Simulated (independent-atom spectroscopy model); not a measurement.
Calculated for a thin film: kinematic factor at the mean atomic weight, Rutherford cross section in the laboratory frame with L'Ecuyer screening, area = atoms × cross section. Energy loss, isotope splitting and nuclear resonances are left out, resolution is ideal, and atoms about as light as the ion give no peak. Conditions: 1.5 MeV ⁴He ions, scattering angle 150°.

**Question.** Which composition gives this spectrum?

```
energy (keV)  relative intensity
        1303               100.0
        1327                61.4
        1365                74.5
```

In this model the signal per atom, relative to the largest, is 0.503 for the peak at 1303, 0.618 for the peak at 1327, 1.00 for the peak at 1365.

A. Tb₃Sb₄Pd₈
B. TbSb₂Pd
C. Tb₅SbPd₂
D. TbSbPd

**Answer.** A. Assignments: 1303 Pd, 1327 Sb, 1365 Tb. Intensity over signal per atom gives Pd 100.0/0.503 ≈ 200, Sb 61.4/0.618 ≈ 99, Tb 74.5/1.00 ≈ 74, in the ratio 8 : 4 : 3.
